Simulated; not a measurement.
Simulated powder pattern, Cu Kα1, λ = 1.54056 Å (kinematic, ideal powder, no thermal factors, no anomalous dispersion; the 30 strongest lines at most, above 1 %, up to 2θ = 90°):

| 2θ (°) | d (Å) | I/Imax (%) |
|---|---|---|
| 26.33 | 3.382 | 24 |
| 37.58 | 2.391 | 100 |
| 46.47 | 1.953 | 6.8 |
| 54.20 | 1.691 | 16 |
| 61.23 | 1.512 | 8.9 |
| 67.82 | 1.381 | 32 |
| 80.21 | 1.196 | 9.7 |
| 86.20 | 1.127 | 4.4 |

The pattern belongs to a structure relaxed with plane-wave PAW PBEsol.

Task: Pick the material that matches.
(A) NiO, CsCl type
(B) CoP, CsCl type
(C) ScAg, CsCl type
(D) AgW, L1₀ or tetragonal B2

Result: C, ScAg, CsCl type

Task: Give the lattice parameters.

Result: a = 3.382 Å.

Space group Pm-3m (CsCl type). A made-up cell: these elements were put on the sites of a structure type; the Crystallography Open Database files this formula in space group No. 221, but the cells were not matched. Whether it is the stable phase at ambient conditions was not checked. Symmetry was held in the PBEsol relaxation; of distortions, only those at the zone centre were tested. No spin polarisation was allowed.

Potentials: the earlier of the program's two PAW sets. The files were generated under PBE; for other functionals the program regenerates the frozen cores, and for LDA and PBEsol the local potential too.
